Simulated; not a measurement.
WC in space group P-6m2 (No. 187; W on 1a, C on 1f) at seven volumes, the unnamed program at the LDA level (PAW), shape and atoms relaxed at each. One row is withheld.

```csv
V (Å³/atom),P (GPa)
9.217,48.57
9.520,29.76
9.824,13.70
10.128,0.00
10.432,?
10.736,-21.70
11.040,-30.21
```

Question: Fit the shown pressures and predict the withheld one.

Answer: P = (3/2)B₀(x^(7/2) − x^(5/2))[1 + (3/4)(B′ − 4)(x − 1)] with x = (V₀/V)^(2/3). Least squares on the six rows gives V₀ = 10.128 Å³/atom, B₀ = 421 GPa, B′ = 4.27. At V = 10.432, x = 0.9805 and P = -11.69 GPa. The run itself gave -11.71 GPa.

The LDA relaxation kept the symmetry of its start; of distortions, only those at the zone centre were tested. The run is not spin-polarised. Scalar-relativistic: spin–orbit coupling is off unless named, which matters more the heavier the elements.

Potentials: the earlier of the program's two PAW sets. The files were generated under PBE; for other functionals the program regenerates the frozen cores, and for LDA and PBEsol the local potential too.
